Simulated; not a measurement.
# How far is this TiSi2 from the hull?

Method: DFT PBE, scalar-relativistic, plane waves, PAW. Settings: cutoff 420 eV, Γ-centred meshes spaced at most about 0.3 Å⁻¹, and about 0.25 Å⁻¹ or finer for metals (2π included), Gaussian smearing. No spin polarisation.

Energies over the elements count from the elements' standard structures at the same level, with no fitted energy shifts.

Temperature and zero-point effects are left out.

The competitors are the elements and 4 reference phases of this chemical system (from databases or known types: Ti5Si3, Ti5Si4, TiSi, TiSi2), relaxed at the same level; other known phases may be missing.

The candidate was reached from: ordered superstructure of omega.

```cif
data_structure
_symmetry_space_group_name_H-M 'P6/mmm'
_symmetry_Int_Tables_number 191
_cell_length_a 4.3746
_cell_length_b 4.3746
_cell_length_c 2.5610
_cell_angle_alpha 90.000
_cell_angle_beta 90.000
_cell_angle_gamma 120.000
_cell_volume 42.44
loop_
_atom_site_label
_atom_site_type_symbol
_atom_site_symmetry_multiplicity
_atom_site_Wyckoff_symbol
_atom_site_fract_x
_atom_site_fract_y
_atom_site_fract_z
_atom_site_occupancy
Ti1 Ti 1 a 0.00000 0.00000 0.00000 1
Si1 Si 2 d 0.33333 0.66667 0.50000 1
```

Task: Is it stable, and against what?

Result: Not the lowest form: another structure of the same formula lies lower. Its formation energy is -0.253 eV/atom. The lowest competing phase at this composition is this:

```
phase    space group             source  share of atoms  ΔE_f (eV/atom)
TiSi2  Cmcm (No. 63)  Materials Project          1.0000          -0.566
```

The candidate lies 0.31 eV/atom above this phase. The candidate matches no cell in the subsets of the Crystallography Open Database and the Materials Project at hand. A phase this far over the hull is unlikely to be made. The Crystallography Open Database lists this formula in another space group (No. 69, 70). It holds Si–Si bonds in all directions (shortest 2.53 Å).
